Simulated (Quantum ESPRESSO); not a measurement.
Field gradients of GaF$_{3}$ from a PBE PAW density (pw.x of a modified build of Quantum ESPRESSO, JTH datasets) with the all-electron reconstruction of Petrilli and co-workers, 22.5 Ha, k-mesh 6×6×6 through Γ:

```
GaF3
1.0
    2.45300     1.41624     4.39129
   -2.45300     1.41624     4.39129
    0.00000    -2.83248     4.39129
Ga F
2 6
Direct
  0.50000   0.50000   0.50000
  0.00000   0.00000   0.00000
  0.25000   0.62385   0.87615
  0.75000   0.37615   0.12385
  0.87615   0.25000   0.62385
  0.12385   0.75000   0.37615
  0.62385   0.87615   0.25000
  0.37615   0.12385   0.75000
```
The cell comes from the Materials Project (a computed structure). It is GaF3 in R-3c; whether this form has been observed was not checked. Stability against distortions was not tested. Forces on the atoms reach 0.18 eV/Å at this level.

Vzz is the sum of three terms, each taken along its main axis: the smooth valence density, the ions (nucleus and frozen core) with the augmentation charges of all other spheres, and the all-electron minus smooth density in the atom's own sphere. The split hangs on the datasets.  Cores are frozen. Against all-electron runs on small test molecules, this scheme's |Vzz| missed by −8 % on Ga, −6 to +4 % (−29 % in KF) on F.

| site | smooth valence density | ions and other spheres | own sphere | Vzz (a.u.) |
|---|---|---|---|---|
| Ga (atoms 1, 2) | -0.009 | 0.008 | ___ | ___ |
| F (atoms 3, 4, 5, 6, 7, 8) | -0.092 | 0.365 | ___ | ___ |

Task: What belongs in the gaps?

Result: 
- Ga (atoms 1, 2), own sphere: -0.052
- Ga (atoms 1, 2), Vzz (a.u.): -0.053
- F (atoms 3, 4, 5, 6, 7, 8), own sphere: 1.282
- F (atoms 3, 4, 5, 6, 7, 8), Vzz (a.u.): 1.554
